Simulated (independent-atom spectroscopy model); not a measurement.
Computed from tabulated neutron scattering lengths and cross sections; absorption goes as the wavelength, and magnetic scattering is left out. For elements without stable isotopes the table gives one long-lived isotope.

**Question.** Work out the neutron scattering length density of PaAs₂ (density 9.885 g/cm³).

**Answer.** With a formula mass of 380.9 g/mol there are N = 0.01563 formula units per Å³; 1 fm = 10⁻⁵ Å.

```
element  atoms  b (fm)  atoms × b
     Pa      1   9.100       9.10
     As      2   6.580      13.16
```

The sum is 22.26 fm, so ρ = NΣb = 3.48 × 10⁻⁶ Å⁻², and total reflection ends at q = 4√(πρ) = 0.0132 Å⁻¹.
